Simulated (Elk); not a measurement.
Bands of Ho

```
CELL_PARAMETERS angstrom
3.57730 0.00000 0.00000
-1.78865 3.09803 0.00000
0.00000 0.00000 5.61580
ATOMIC_POSITIONS crystal
Ho 0.33333 0.66667 0.25000
Ho 0.66667 0.33333 0.75000
```

Atom numbers follow the list: Ho1, Ho2.

The geometry is COD entry 9010994, unchecked; take it as a test cell.

Where the f shell is localised, expect the real compound to differ from this run without U.

Runs of this kind can end on a higher state of the open shell or of the magnetic order, so this needn't be the ground state of the method.

No spin–orbit coupling, which matters for the heavy atoms here.

All numbers below come from DFT, PBE, all-electron APW+lo, Dirac cores, scalar-relativistic bands in Elk 11.2.3 with local patches.

Sampling and basis: a Γ-centred 11×11×6 k mesh, Fermi–Dirac smearing of 0.0816 eV, R·Kmax = 8 on the mean sphere radius, lmax = 10, spin-polarised from start moments Ho1 up, Ho2 up, ending with a cell moment of 7.40 μB; no run of a second program bears this one out, and levels, gaps and moments can depend on Elk's basis and start.

Points in fractions of the reciprocal vectors of this cell: Γ (0, 0, 0), M (0.5, 0, 0), K (0.333, 0.333, 0), A (0, 0, 0.5), L (0.5, 0, 0.5), H (0.333, 0.333, 0.5). The path runs Γ–M–K–Γ–A–L–H–A–L. Energies are in eV from the Fermi level; (×n) counts levels within 4 meV of each other, which need not be degenerate by symmetry.

(1) Metal or insulator at this level of theory?

(2) Tabulate bands 22 to 27 of the spin-up channel, counted from the lowest band of the run, along the path.

Answers

(1) No gap opens: metallic or semimetallic.

(2) 
```
k (1/Å)  point  band 22  band 23  band 24  band 25  band 26  band 27
   0.00      Γ    -2.10    -2.04    -1.95     1.21     2.22     2.22
   0.14           -2.10    -2.04    -1.89     1.10     1.91     2.33
   0.27           -2.07    -2.03    -1.65     0.82     1.43     2.48
   0.41           -2.04    -2.02    -1.26     0.43     0.95     2.10
   0.54           -2.01    -1.99    -0.91     0.02     0.57     1.86
   0.68           -1.99    -1.96    -0.84    -0.34     0.35     1.94
   0.81           -1.97    -1.94    -1.00    -0.60     0.19     1.90
   0.95           -1.94    -1.85    -1.19    -0.73     0.09     1.81
   1.01      M    -1.95    -1.80    -1.23    -0.75     0.07     1.80
   1.08           -1.95    -1.79    -1.20    -0.75     0.06     1.79
   1.21           -1.94    -1.65    -1.01    -0.71    -0.03     1.73
   1.34           -1.93    -1.36    -0.69    -0.66    -0.19     1.55
   1.47           -1.92    -0.99    -0.61    -0.45    -0.33     1.43
   1.60      K    -1.92    -0.66    -0.65    -0.60    -0.26     1.43
   1.73           -1.91    -1.04    -0.60    -0.42    -0.30     1.38
   1.86           -1.92    -1.63    -0.55    -0.29    -0.28     1.40
   1.99           -1.95    -1.92    -0.42    -0.26    -0.14     1.52
   2.12           -1.99    -1.96    -0.45    -0.20     0.13     1.76
   2.25           -2.01    -2.00    -0.83     0.12     0.51     1.86
   2.38           -2.05    -2.02    -1.28     0.49     0.97     2.16
   2.51           -2.08    -2.03    -1.68     0.85     1.46     2.51
   2.64           -2.10    -2.04    -1.90     1.11     1.93     2.32
   2.77      Γ    -2.10    -2.04    -1.95     1.21     2.22     2.22
   2.89           -2.10    -2.04    -1.98     1.12     2.16     2.16
   3.02           -2.09    -2.07    -2.02     0.97     2.06     2.06
   3.14           -2.10    -2.07    -2.02     0.93     1.78     2.01
   3.27           -2.11    -2.06    -2.03     1.09     1.40     2.06
   3.33      A    -2.11    -2.06    -2.03     1.23     1.23     2.11
   3.40           -2.11    -2.05    -2.03     1.21     1.21     2.10
   3.53           -2.11    -2.04    -2.02     1.07     1.07     1.99
   3.67           -2.12    -2.03    -2.00     0.84     0.85     1.81
   3.80           -2.11    -2.02    -1.97     0.60     0.61     1.64
   3.94           -2.09    -1.98    -1.94     0.41     0.42     1.55
   4.07           -1.95    -1.92    -1.91     0.30     0.31     1.58
   4.21           -1.92    -1.82    -1.81     0.25     0.26     1.70
   4.34      L    -1.92    -1.79    -1.79     0.24     0.24     1.76
   4.47           -1.92    -1.70    -1.68     0.29     0.29     1.55
   4.60           -1.92    -1.41    -1.40     0.41     0.42     1.08
   4.73           -1.92    -0.99    -0.99     0.47     0.47     0.63
   4.86           -1.92    -0.52    -0.51    -0.01     0.00     0.67
   4.93      H    -1.92    -0.34    -0.34    -0.18    -0.18     0.67
   4.99           -1.92    -0.51    -0.50    -0.02    -0.02     0.67
   5.12           -1.92    -0.92    -0.92     0.28     0.28     0.75
   5.25           -1.92    -1.32    -1.32     0.34     0.35     0.99
   5.38           -1.93    -1.74    -1.73     0.38     0.38     1.21
   5.51           -2.07    -2.00    -1.94     0.47     0.48     1.40
   5.64           -2.10    -2.01    -1.97     0.64     0.65     1.61
   5.78           -2.11    -2.02    -2.00     0.87     0.88     1.82
   5.91           -2.11    -2.03    -2.01     1.08     1.09     2.00
   6.04           -2.11    -2.05    -2.03     1.21     1.22     2.10
   6.10      A    -2.11    -2.06    -2.03     1.23     1.23     2.11
```

Timing: the Elk run behind this (2 atoms in its input) took 7.2 min on one thread of Arm Neoverse V1. Launch command: `OMP_NUM_THREADS=1 elk`. The host was shared, so the time is rough.
